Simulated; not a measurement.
One starting cell of GaCo (a database structure of GaCo (Materials Project)) was relaxed twice with the program (plane waves, PAW, scalar-relativistic): with PBEsol at 420 eV and with PBE at 420 eV. The PBEsol result:

Space group Pm-3m (No. 221); a = b = c = 2.8400 Å, α = β = γ = 90.00°

```tsv
atom	site	symmetry	x	y	z
Ga	1b	m-3m	0.5000	0.5000	0.5000
Co	1a	m-3m	0.0000	0.0000	0.0000
```

```json
[
 {"quantity": "space group", "PBEsol": "Pm-3m", "PBE": "Pm-3m"},
 {"quantity": "volume (Å³/atom)", "PBEsol": "11.45", "PBE": "…"},
 {"quantity": "a (Å)", "PBEsol": "2.840", "PBE": "…"},
 {"quantity": "gap (eV, no spin-orbit coupling)", "PBEsol": "0.00", "PBE": "…"},
 {"quantity": "pressure at 130 % of the level's own volume (GPa)", "PBEsol": "-27.8", "PBE": "…"},
 {"quantity": "pressure at 88 % of the level's own volume (GPa)", "PBEsol": "34.5", "PBE": "…"}
]
```

Q: What does PBE give for the same quantities?

A: 
- volume (Å³/atom), PBE: 11.96
- a (Å), PBE: 2.882
- gap (eV, no spin-orbit coupling), PBE: 0.00
- pressure at 130 % of the level's own volume (GPa), PBE: -24.1
- pressure at 88 % of the level's own volume (GPa), PBE: 30.5

Both levels end in the same structure; PBE's volume is 4.5 % larger. Neither column is exact.

No spin polarisation in the result. A magnetic state may lie lower.

The run could not lose the symmetry of its start; a randomly shaken copy of 2 atoms returns to this structure.

All atoms sit on sites fixed by symmetry, so only the cell could relax.

The program is an electronic-structure code.
